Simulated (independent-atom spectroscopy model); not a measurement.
## Microprobe k-ratios of Sr₃MgIrO₆

Material: Sr₃MgIrO₆, density 6.39 g/cm³ (from a DFT-relaxed cell). k-ratios are calculated against notional pure-element standards by Monte Carlo with 8000 tracks; absorption is included, secondary fluorescence is not, and H to Be give no line. Absorption of lines under 1 keV comes from tables that are poor there, so their k-ratios are uncertain by tens of per cent; lines near an edge of the matrix are ill-defined too.

Beam 5 keV at normal incidence, take-off angle 52.5°.

```csv
line,mass share (%),k-ratio,k / mass fraction,escaping fraction,mean depth (nm)
Sr Lα,45.7,0.434,0.95,0.97,40
Mg Kα,4.2,0.0532,1.26,0.92,45
Ir Mα,33.4,0.244,0.73,0.95,39
O Kα,16.7,0.178,1.07,0.70,51
```

Run: 1.5 s of CPU time on 1 thread of Intel(R) Xeon(R) Processor @ 2.60GHz (shared host), peak memory 0.87 GiB. The time includes the standards where they had not yet been cached.
